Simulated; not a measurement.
The relaxed structure here is a generated cell of Co2Si: the first start was made by placing the elements on the sites of a structure type, and the end was not matched to a known phase here, so it may be hypothetical.

A relaxed structure of Co$_{2}$Si. Space group P6/mmm (No. 191). Method: PBE (plane waves to 420 eV, PAW, scalar-relativistic).

```xyz
3
Lattice="3.8750 0.0000 0.0000 -1.9375 3.3559 0.0000 0.0000 0.0000 2.5174" Properties=species:S:1:pos:R:3 pbc="T T T"
Si     0.0000     0.0000     0.0000
Co     0.0000     2.2373     1.2587
Co     1.9375     1.1186     1.2587
```

For Co2Si, the volume per atom comes out as 10.91 Å³, the band gap is no gap (metallic) and the density of states at the Fermi level is about 1.2 states/eV/atom (0.05 eV Fermi–Dirac broadening, 14×14×18 k-mesh). The magnetic moment comes out as net 0.14 μB/atom, ferromagnetic, the shortest distances is Co–Co 2.24 Å; Si–Si 2.52 Å; Co–Si 2.57 Å and the k-mesh comes out as 14×14×18.

Spin state reached: ferromagnetic (net 0.14 μB/atom), from parallel starting moments; other spin orders were not run from this start.

The run could not lower the symmetry of its start; a shaken copy of this end point relaxes with PBE to Pmmn (No. 59), 0.35 eV/atom lower.
